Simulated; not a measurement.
A starting guess for Bi:

```xyz
2
Lattice="2.2716 1.3115 3.9601 -2.2716 1.3115 3.9601 0.0000 -2.6230 3.9601" Properties=species:S:1:pos:R:3 pbc="T T T"
Bi     0.0000     0.0000     2.8156
Bi     0.0000     0.0000     9.0646
```

### Question
What pressure and largest force component does DFT-PBE with PAW potentials find here?

### Answer
1.1 GPa and 0.12 eV/Å.

### Question
Cell and atoms are relaxed under the start's symmetry. What changes?

### Answer
The volume grows by 4.0 % and the energy changes by -6 meV/atom; space group R-3m. Structure at the end of this first relaxation, on a coarse k-mesh:
```xyz
2
Lattice="2.2932 1.3240 4.0404 -2.2932 1.3240 4.0404 0.0000 -2.6480 4.0404" Properties=species:S:1:pos:R:3 pbc="T T T"
Bi     0.0000     0.0000     2.8337
Bi     0.0000     0.0000     9.2876
```

The cell was relaxed with PBE under the symmetry of its start. Spin–orbit coupling is left out wherever it is not named.

Potentials: the later of the program's two PAW sets.
